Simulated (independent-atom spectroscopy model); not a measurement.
Ion backscattering of RbBiF₆

Material: RbBiF₆, density 5.008 g/cm³ (from a cell in the Crystallography Open Database). Simulated ion backscattering from a thin film (Rutherford cross sections with L'Ecuyer screening, mean atomic weights, no energy loss or resonances); ideal resolution, and atoms about as light as the ion give no peak.

Input settings:

```yaml
task: "rbs"
elements: ["Rb", "Bi", "F"]
counts: [1, 1, 6]
density: 5.008   # g/cm^3
ion: "He"
ion_energy: 2.0   # MeV
scattering_angle: 120   # deg
```

Conditions: 2 MeV ⁴He ions, scattering angle 120°.

```tsv
energy (keV)	assignment	relative intensity	kinematic factor	cross section (b/sr)
1052	F	6.8	0.5258	0.177
1738	Rb	20.1	0.8688	3.13
1888	Bi	100.0	0.9442	15.6
```

Q: How do the shares of the listed intensity compare with the atomic fractions?

A: Bi: 78.8 % of the intensity, 12.5 % of the atoms; Rb: 15.8 % of the intensity, 12.5 % of the atoms; F: 5.4 % of the intensity, 75.0 % of the atoms. The Rutherford cross section grows roughly as Z².
